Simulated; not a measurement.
# GdTiGe

The computed numbers are results of PBE with spin–orbit coupling (two-component spinors) in a plane-wave PAW code at 420 eV, Γ-centred 8×8×4 mesh, 0.05 eV Gaussian smearing; PAW files: the program's generated set soft_2.

```yaml
crystal:
  lattice:
    - [4.06765, 0.00000, 0.00000]
    - [0.00000, 4.06765, 0.00000]
    - [0.00000, 0.00000, 7.80503]
  atoms:
    - { symbol: Gd, position: [0.50000, 0.00000, 0.65361] }
    - { symbol: Gd, position: [0.00000, 0.50000, 0.34639] }
    - { symbol: Ti, position: [0.00000, 0.00000, 0.00000] }
    - { symbol: Ti, position: [0.50000, 0.50000, 0.00000] }
    - { symbol: Ge, position: [0.50000, 0.00000, 0.23695] }
    - { symbol: Ge, position: [0.00000, 0.50000, 0.76305] }
```

The chain of runs began from a cell as deposited in COD, expanded in volume.

Magnetic state: ferromagnetic, site spin moments Gd 6.74; Ti -0.44 μB, along [001] (Cartesian), which lowers the symmetry.

Cell and atoms are those of this level's equilibrium.

Path: Γ–X–M–Γ–Z–R–A–Z | X–R | M–A, with Γ = (0.000, 0.000, 0.000), X = (0.000, 0.500, 0.000), M = (0.500, 0.500, 0.000), Z = (0.000, 0.000, 0.500), R = (0.000, 0.500, 0.500), A = (0.500, 0.500, 0.500) in reciprocal vectors of the calculation's cell.

Problem. Is it a metal or an insulator, and if it has a gap, where are the band edges on this path?

Solution. A metal: bands cross the Fermi level.

Bands as a text map, energy in eV from the Fermi level (dashes), each leg drawn with the same width:
```
  3.71 |***** **************** **     ******   **  ** ***
  3.43 |*************************    **********    ******
  3.14 |********    ** *********     *  ********         
  2.86 |*****        ***********    *  * ***  * *        
  2.57 |****      ** ******* *******  * ***    * ********
  2.29 |****    *************  *  * ********    *  ******
  2.00 |** *****   ** ***************  *******   **      
  1.71 |******************************** ****************
  1.43 |***************************    ****************  
  1.14 |*************************************************
  0.86 |*************************************************
  0.57 |*************************************************
  0.29 |  *****  ******  *** ** ***  ****** *************
  0.00 |*****-**------**********--**-----***-------------
 -0.29 |****** ****************************** ***********
 -0.57 |* ***********************************************
 -0.86 |****          **** *****          **             
 -1.14 |**  *         ******** **        ***             
 -1.43 |********** ********************************  ****
 -1.71 |*****    ************* *** *********     ********
 -2.00 |     **  ******       *  *** *****  *************
 -2.29 |***   **** ** ***     * *      * *               
 -2.57 |   **       **  **     *        *                
 -2.86 |   *       **     **           ****              
 -3.14 |   **  *******     *****     *** ***       ******
 -3.43 |  ******     *        ***  **  ***  ***          
 -3.71 | ** ***       *     ** *****      *********      
 -4.00 |*************************************************
        Γ    X    M    Γ    Z    R    A    ZX     RM    A
```

Without a U the 4f levels of Gd lie too near the Fermi level, so their share of the states there, and what hangs on it, is overstated. Site moments are of spin, integrated over Gaussian weights of 0.5 Å, which gives about a tenth less on f atoms than spheres do. No antiparallel order was tried.

On the Gd 4f shell the spin moment is 6.84 μB and the orbital moment 0.06 μB, parallel to it, 6.90 μB net (projected on atomic orbitals, along the moments' axis).

The run behind this (6 atoms in its input, 2 SCF iterations) needed 7.8 min of wall time on 4 threads of Arm Neoverse V2, with a peak memory of 3.4 GiB. Launch command: `dft run input.yaml --threads 4 --pin off --max-ram 8192MiB --backend cpu --events-out ev --progress --plain --runs-dir out`. The host was shared, and the program was a development build.
